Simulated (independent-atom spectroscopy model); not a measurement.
## X-ray reflectivity of TaN / InSb / SiC

Simulated: specular X-ray reflectivity by Parratt recursion with Névot-Croce roughness and Henke factors; no beam divergence or background; θ is the grazing angle of incidence, not 2θ. Photon energy 10000 eV; layers from the top.

```tsv
layer	density (g/cm³)	thickness (nm)	roughness of its top (nm)
TaN	12.43	9.3	0.58
InSb	5.63	29.3	0.94
SiC	3.21	substrate	0.59
```

(θ (°), log₁₀ R): (0.070, -0.03), (0.090, -0.04), (0.110, -0.04), (0.130, -0.05), (0.150, -0.06), (0.170, -0.07), (0.190, -0.09), (0.210, -0.10), (0.230, -0.12), (0.250, -0.15), (0.270, -0.20), (0.290, -0.23), (0.310, -0.30), (0.330, -0.38), (0.350, -0.45), (0.370, -0.57), (0.390, -0.74), (0.410, -0.88), (0.430, -1.04), (0.450, -1.32), (0.470, -1.63), (0.490, -1.78), (0.510, -1.95), (0.530, -2.22), (0.550, -2.17), (0.570, -2.01), (0.590, -2.02), (0.610, -2.12), (0.630, -2.10), (0.650, -2.05), (0.670, -2.11), (0.690, -2.28), (0.710, -2.42), (0.730, -2.44), (0.750, -2.51), (0.770, -2.74), (0.790, -3.02), (0.810, -3.05), (0.830, -3.03), (0.850, -3.18)

The reflectivity stays below one half from 0.33° on. Away from its ends the grid shows 3 minima deeper than 0.02 in log₁₀ R, and log₁₀ R is -3.2 at 0.85°.
